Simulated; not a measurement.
A run. Input:

Input:
```yaml
crystal:
  lattice:
    - [3.1874605694, 0.0, 0.0]
    - [-1.5937302847, 2.7604218267, 0.0]
    - [0.0, 0.0, 5.1524158652]
  atoms:
    - { symbol: Zn, position: [0.6666666667, 0.3333333333, 0.5009765785] }
    - { symbol: Zn, position: [0.3333333333, 0.6666666667, 0.0009765785] }
    - { symbol: O, position: [0.6666666667, 0.3333333333, 0.8793334215] }
    - { symbol: O, position: [0.3333333333, 0.6666666667, 0.3793334215] }
kpoints:
  mp_grid: { grid: [10, 10, 6] }
basis: { xc_grid: 2 }
hamiltonian:
  xc: lda
  pseudopotentials: { paw: { folder: ./paw }, kind: paw }
scf:
  occupations: { method: gaussian, width: 0.01 }
relax:
  f_tol: 0.002
  max_steps: 60
  cell: { stress_tol: 0.03 }
output: { eigenvalues: true }
```

Output (shortened):

```
Pseudopotential: Zn, paw, valence charge 12
Pseudopotential: O, paw, valence charge 6
Functional definition: SPW92
Crystal: 4 atoms, lattice volume = 45.335 Å³
Basis set: ecut = 420 eV, 881 PW (Γ), exchange–correlation on 48×48×72 points (8 copies of the dense FFT grid, shifted against one another)
Bands: 22, of which v1, the nominal top of the filled ones, is band 18 counted from 1 (17 counted from 0)
Symmetry: 12 space group operations
Space group: P63mc (ITA 186), of the structure as read, at distance tolerance 3.6e-5 Å
k-points: 56 of 600 (time reversal used)
SCF iter   1: F=—  HF=-7604.900616 eV  |F-HF|=—  |Δ(HF+E_count)|=         —  Δρ=1.10e-1  dr2=2.96e0  ethr=3.10e-3  ⟨swp⟩=6.0  Hψ=6400  notcnv=0
preconditioner: auto → Resta (q_TF=auto, 2.625 Å⁻¹)
SCF iter   2: F=—  HF=-7604.079519 eV  |F-HF|=—  |Δ(HF+E_count)|=   8.21e-1  Δρ=2.22e-2  dr2=2.03e-1  ethr=3.10e-3  ⟨swp⟩=2.7  Hψ=2870  notcnv=0
SCF iter   3: F=—  HF=-7603.968654 eV  |F-HF|=—  |Δ(HF+E_count)|=   1.11e-1  Δρ=1.81e-2  dr2=1.24e-1  ethr=5.64e-4  ⟨swp⟩=2.0  Hψ=2800  notcnv=0
SCF iter   4: F=—  HF=-7603.950388 eV  |F-HF|=—  |Δ(HF+E_count)|=   1.83e-2  Δρ=7.34e-3  dr2=1.25e-2  ethr=3.45e-4  ⟨swp⟩=2.2  Hψ=2365  notcnv=0
SCF iter   5: F=—  HF=-7603.955666 eV  |F-HF|=—  |Δ(HF+E_count)|=   5.28e-3  Δρ=1.97e-3  dr2=1.36e-3  ethr=3.46e-5  ⟨swp⟩=2.4  Hψ=2818  notcnv=0
SCF iter   6: F=—  HF=-7603.955444 eV  |F-HF|=—  |Δ(HF+E_count)|=   2.22e-4  Δρ=4.71e-4  dr2=7.15e-5  ethr=3.77e-6  ⟨swp⟩=2.0  Hψ=2325  notcnv=0
SCF iter   7: F=—  HF=-7603.955440 eV  |F-HF|=—  |Δ(HF+E_count)|=   4.74e-6  Δρ=8.72e-5  dr2=3.83e-6  ethr=1.98e-7  ⟨swp⟩=2.1  Hψ=2243  notcnv=0
SCF iter   8: F=—  HF=-7603.955441 eV  |F-HF|=—  |Δ(HF+E_count)|=   1.62e-6  Δρ=2.00e-5  dr2=2.01e-7  ethr=1.06e-8  ⟨swp⟩=1.0  Hψ=1232  notcnv=0
SCF iter   9: F=-7603.955441 eV  HF=-7603.955441 eV  |F-HF|=3.42e-10  |Δ(HF+E_count)|=   6.54e-8  Δρ=2.85e-6  dr2=3.98e-9  ethr=2.78e-10  ⟨swp⟩=4.1  Hψ=4499  notcnv=0
SCF 1 converged in 9 iterations: F = -7603.955441 eV  dr2 = 3.98e-9
relax step   1: F+E_penalty+E_count = -7603.95544138 eV  Δ(F+E_penalty+E_count) = +0.000e0 eV  max|allowed force component| = 3.700e-3 eV/Å  Δτ_max = 0.0000 Å  P = -0.008 GPa  Ω = 45.335 Å³  (9 SCF iters, dr2 threshold 1.00e-7 eV, accepted)
Crystal: 4 atoms, lattice volume = 45.334 Å³
iter 1 solved again at ethr=1.89e-11 eV; its pass at ethr=3.10e-3 eV (dr2=6.79e-9 eV) is discarded
SCF iter   1: F=—  HF=-7603.955446 eV  |F-HF|=—  |Δ(HF+E_count)|=         —  Δρ=7.50e-6  dr2=8.69e-9  ethr=1.89e-11  ⟨swp⟩=3.0  Hψ=7505  notcnv=0
preconditioner: auto → Resta (q_TF=auto, 2.625 Å⁻¹)
SCF iter   2: F=-7603.955446 eV  HF=-7603.955446 eV  |F-HF|=8.89e-10  |Δ(HF+E_count)|=   3.67e-9  Δρ=4.01e-6  dr2=2.87e-9  ethr=1.07e-11  ⟨swp⟩=2.8  Hψ=4748  notcnv=0
SCF 2 converged in 2 iterations: F = -7603.955446 eV  dr2 = 2.87e-9
relax step   2: F+E_penalty+E_count = -7603.95544604 eV  Δ(F+E_penalty+E_count) = -4.659e-6 eV  max|allowed force component| = 2.730e-3 eV/Å  Δτ_max = 0.0000 Å  P = -0.004 GPa  Ω = 45.334 Å³  energy of the carried Pulay correction = +3.539e-6 eV  (2 SCF …
Crystal: 4 atoms, lattice volume = 45.333 Å³
iter 1 solved again at ethr=4.28e-11 eV; its pass at ethr=3.10e-3 eV (dr2=1.54e-8 eV) is discarded
SCF iter   1: F=—  HF=-7603.955450 eV  |F-HF|=—  |Δ(HF+E_count)|=         —  Δρ=1.43e-5  dr2=3.72e-8  ethr=4.28e-11  ⟨swp⟩=3.0  Hψ=7541  notcnv=0
preconditioner: auto → Resta (q_TF=auto, 2.625 Å⁻¹)
SCF iter   2: F=—  HF=-7603.955450 eV  |F-HF|=—  |Δ(HF+E_count)|=   2.48e-8  Δρ=7.50e-6  dr2=1.22e-8  ethr=4.28e-11  ⟨swp⟩=2.5  Hψ=2255  notcnv=0
SCF iter   3: F=—  HF=-7603.955450 eV  |F-HF|=—  |Δ(HF+E_count)|=   8.29e-9  Δρ=1.30e-6  dr2=6.26e-10  ethr=3.38e-11  ⟨swp⟩=2.1  Hψ=2079  notcnv=0
SCF iter   4: F=-7603.955450 eV  HF=-7603.955450 eV  |F-HF|=3.46e-11  |Δ(HF+E_count)|=  1.29e-10  Δρ=5.06e-7  dr2=7.83e-11  ethr=1.29e-12  ⟨swp⟩=4.9  Hψ=4716  notcnv=0
SCF 3 converged in 4 iterations: F = -7603.955450 eV  dr2 = 7.83e-11
relax step   3: F+E_penalty+E_count = -7603.95545022 eV  Δ(F+E_penalty+E_count) = -4.174e-6 eV  max|allowed force component| = 8.550e-4 eV/Å  Δτ_max = 0.0000 Å  P = -0.001 GPa  Ω = 45.333 Å³  energy of the carried Pulay correction = +6.886e-6 eV  (4 SCF …
Crystal: 4 atoms, lattice volume = 45.333 Å³
iter 1 solved again at ethr=3.43e-7 eV; its pass at ethr=3.10e-3 eV (dr2=1.24e-4 eV) is discarded
SCF iter   1: F=—  HF=-7603.955460 eV  |F-HF|=—  |Δ(HF+E_count)|=         —  Δρ=5.17e-6  dr2=8.56e-9  ethr=3.43e-7  ⟨swp⟩=3.1  Hψ=9840  notcnv=0
preconditioner: auto → Resta (q_TF=auto, 2.625 Å⁻¹)
SCF iter   2: F=—  HF=-7603.955460 eV  |F-HF|=—  |Δ(HF+E_count)|=   7.18e-7  Δρ=5.63e-6  dr2=1.02e-8  ethr=2.38e-11  ⟨swp⟩=3.4  Hψ=3012  notcnv=0
SCF iter   3: F=—  HF=-7603.955460 eV  |F-HF|=—  |Δ(HF+E_count)|=   2.01e-9  Δρ=2.73e-6  dr2=2.46e-9  ethr=2.38e-11  ⟨swp⟩=2.0  Hψ=1941  notcnv=0
SCF iter   4: F=—  HF=-7603.955460 eV  |F-HF|=—  |Δ(HF+E_count)|=  5.73e-10  Δρ=5.51e-7  dr2=8.94e-11  ethr=6.84e-12  ⟨swp⟩=2.6  Hψ=2090  notcnv=0
SCF iter   5: F=—  HF=-7603.955460 eV  |F-HF|=—  |Δ(HF+E_count)|=  3.00e-11  Δρ=3.12e-7  dr2=2.54e-11  ethr=1.00e-12  ⟨swp⟩=2.4  Hψ=2088  notcnv=0
SCF iter   6: F=-7603.955460 eV  HF=-7603.955460 eV  |F-HF|=3.64e-12  |Δ(HF+E_count)|=  3.64e-12  Δρ=8.19e-8  dr2=1.52e-12  ethr=1.00e-12  ⟨swp⟩=5.8  Hψ=5571  notcnv=0
SCF 4 converged in 6 iterations: F = -7603.955460 eV  dr2 = 1.52e-12
relax step   4: F+E_penalty+E_count = -7603.95546028 eV  Δ(F+E_penalty+E_count) = -1.007e-5 eV  max|allowed force component| = 8.805e-4 eV/Å  Δτ_max = 0.0000 Å  P = -0.001 GPa  Ω = 45.333 Å³  stress off target by 3.26e-3 GPa  SCF on the basis re-selected at …
basis re-selected at this cell: Δ(F+E_penalty+E_count) = -1.007e-5 eV, ΔP =  0.000 GPa vs the last step
the relaxation is at rest under the 12 symmetry operations that the run kept from its start: a minimum is not shown …
SCF converged after 6 iterations
Free energy (F): -7603.955460 eV
Harris-Foulkes:  -7603.955460 eV  (|F-HF|=3.64e-12)
Internal energy: -7603.955460 eV  (E = F + TS)
E sigma→0 (E₀):  -7603.955460 eV
Fermi energy:    7.884423 eV
--- Per-component energies (eV) ---
  E_band       = 67.949583
  E_kinetic    = 631.686558
  E_local      = -4370.282953  (includes V_loc(G=0)·N_el)
  E_nonlocal   = 1763.222963
  E_hartree    = 1633.757679
  E_xc         = -295.642767
  E_vxc        = -283.483802  (∫ρ·V_xc dr)
  E_paw        = -3958.608057  (= ΣΔE_a)
  E_vpaw       = -940.709703  (= ΣTr[D̂ρ^β])
  E_aug_tail   = 0.001151  (compensation charges beyond the density's cutoff)
  E_ewald      = -3011.398164
  E_core_change = 3.308130  (= ΣΔE_core)
  E_smearing   =  0.000000  (= −TS)
  E_closure    =  0.000000  (closes the sum)
  Σ components = -7603.955460   (vs F -7603.955460, Δ=0.00e0)
  [band-id]    e_kinetic+e_local+e_nonlocal+2·e_hartree+e_vxc+e_vpaw+e_augmentation_tail = 67.949572   (vs E_band 67.949583, Δ=-1.05e-5)
--- Forces (eV/Å), atoms counted from 1 ---
  atom   1  Zn     0.00000000     0.00000000    -0.00088055
  atom   2  Zn     0.00000000     0.00000000    -0.00088055
  atom   3  O      0.00000000     0.00000000     0.00088037
  atom   4  O      0.00000000     0.00000000     0.00088037
  max |Σ_I F_I| component: 3.70e-7 eV/Å
--- Stress (GPa, compression-positive) ---
       -0.002900       0.000000       0.000000
        0.000000      -0.002900       0.000000
        0.000000       0.000000       0.003264
  P = ⅓ Tr σ = -0.0008 GPa (-0.008 kbar)
--- Band table (eV; the first three rows and the last of 56) ---
  k-point 0: bands = ["-10.7558", "-9.8916", "1.3772", "1.4585", "1.4585", "1.4965", "1.6680", "1.6680", "2.7707", "2.7707", "3.0060", "3.0060", "3.3075", "6.6274", "6.6274", "7.3803", "7.4875", "7.4875", "8.2813", "12.7727", "15.6748", "20.4764"]
  k-point 1: bands = ["-10.7016", "-9.9536", "1.2847", "1.4369", "1.4660", "1.4660", "1.6465", "1.6465", "2.7923", "2.7923", "2.9970", "2.9970", "3.6147", "6.6854", "6.6854", "6.8183", "7.4310", "7.4310", "8.9284", "12.5270", "15.8897", "20.4797"]
  k-point 2: bands = ["-10.5511", "-10.1195", "1.1719", "1.3002", "1.4909", "1.4909", "1.5942", "1.5942", "2.8473", "2.8473", "2.9666", "2.9666", "4.3219", "6.0047", "6.8446", "6.8446", "7.2752", "7.2752", "9.9395", "11.8752", "16.5112", "18.9478"]
  k-point 55: bands = ["-9.7271", "-9.7271", "1.3193", "1.3193", "1.6757", "1.6757", "2.2261", "2.2261", "2.8110", "2.8110", "3.3217", "3.3217", "3.6451", "3.6451", "4.7052", "4.7052", "6.1083", "6.1083", "14.8432", "14.8432", "16.0226", "16.0226"]
--- Relaxed structure (3 steps of the walk, 3 accepted, 1 SCFs on fresh bases) ---
  F+E_penalty+E_count = -7603.95546028 eV   max|allowed force component| = 8.805e-4 eV/Å   (the final SCF, on the basis selected at the relaxed cell)
  cell:  # Å, volume = 45.3328 Å³
    - [3.187158459959693, 0.0, 0.0]
    - [-1.5935792299798466, 2.7601601922115826, 0.0]
    - [0.0, 0.0, 5.153176252844287]
  atoms:
    - { symbol: Zn, position: [0.6666666666666666, 0.3333333333333333, 0.5009705540929005] }
    - { symbol: Zn, position: [0.3333333333333333, 0.6666666666666666, 0.0009705540929004493] }
    - { symbol: O, position: [0.6666666666666666, 0.3333333333333333, 0.8793394459070994] }
    - { symbol: O, position: [0.3333333333333333, 0.6666666666666666, 0.3793394459070995] }
```

Cost: very roughly 13 core-seconds on shared cores.

Space group P6_3mc (wurtzite). Symmetry was held in the LDA relaxation.

Potentials: the earlier of the program's two PAW sets. The files were generated under PBE; for other functionals the program regenerates the frozen cores, and for LDA and PBEsol the local potential too.

The program is a plane-wave DFT code.
